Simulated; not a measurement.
Starting cell, FeS2 (marcasite type, space group Pnnm):

```
CELL_PARAMETERS angstrom
      4.43883     0.00000     0.00000
      0.00000     5.40942     0.00000
      0.00000     0.00000     3.38966
ATOMIC_POSITIONS crystal
  Fe 0.00000 0.00000 0.00000
  Fe 0.50000 0.50000 0.50000
  S  0.20628 0.37517 0.00000
  S  0.70628 0.12483 0.50000
  S  0.29372 0.87517 0.50000
  S  0.79372 0.62483 0.00000
```

In each cell atom 3 (S, nearest neighbour Fe at 2.226 Å; its periodic images, 3.4 Å or more away, move with it) moves by s·(-0.411, -0.912, 0.000) (towards the nearest neighbour), the rest being held.

All values below come from PBE (plane waves to 420 eV, PAW, scalar-relativistic). k mesh 6×5×8 (Γ-centred), Fermi-Dirac smearing 0.05 eV. Left out: 1 of 11 points, with atoms too close for the PAW data. F∥ is the force on the atom along that direction. FeS2 is run without spin polarisation. FeS2 was relaxed with its symmetry unable to fall. Relaxed FeS2 has the space group of a phase filed in the COD or a table of measured cells, and wasn't matched to it further.

```json
[
 {"s (Å)": "-0.450", "F∥ (eV/Å)": "6.008"},
 {"s (Å)": "-0.360", "F∥ (eV/Å)": "5.007"},
 {"s (Å)": "-0.270", "F∥ (eV/Å)": "3.860"},
 {"s (Å)": "-0.180", "F∥ (eV/Å)": "2.635"},
 {"s (Å)": "-0.090", "F∥ (eV/Å)": "1.356"},
 {"s (Å)": "0.000", "F∥ (eV/Å)": "0.000"},
 {"s (Å)": "0.090", "F∥ (eV/Å)": "-1.514"},
 {"s (Å)": "0.180", "F∥ (eV/Å)": "-3.320"},
 {"s (Å)": "0.270", "F∥ (eV/Å)": "-5.612"},
 {"s (Å)": "0.360", "F∥ (eV/Å)": "-8.643"}
]
```

What is the force constant k = d²E/ds² of this move at s = 0?

15.7 eV/Å². The forces along the line at the two nearest points give (1.356 − (-1.514)) / (2·0.090) = 15.94 eV/Å²; the next pair corrects for the finite step.

(A displaced cell: forces are minus the slopes of the energy, force constants its curvatures, and phonons follow from these.)
